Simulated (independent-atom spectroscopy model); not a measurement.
## NaLaSiO₄: neutron scattering length density

Material: NaLaSiO₄, density 4.463 g/cm³ (from a DFT-relaxed cell). Computed from tabulated neutron scattering lengths and cross sections; absorption goes as the wavelength, and magnetic scattering is left out.

Input settings:

```yaml
task: "neutron"
elements: ["Na", "La", "Si", "O"]
counts: [1, 1, 1, 4]
density: 4.463   # g/cm^3
wavelength: 4.0   # A
hydrogen: "none present"
```

Wavelength 4 Å.

| Quantity | Value |
| --- | --- |
| Scattering length density | 4.15 × 10⁻⁶ Å⁻² |
| Critical q | 0.0144 Å⁻¹ |
| Absorption coefficient | 0.228 cm⁻¹ |
| Incoherent coefficient | 0.0291 cm⁻¹ |
| N × coherent cross section (no crystal structure) | 0.310 cm⁻¹ |
| 1/e length, absorption and incoherent | 38.9 mm |
| X-ray scattering length density at Cu Kα (rₑNΣf₁, Henke) | 33.8 × 10⁻⁶ Å⁻² |
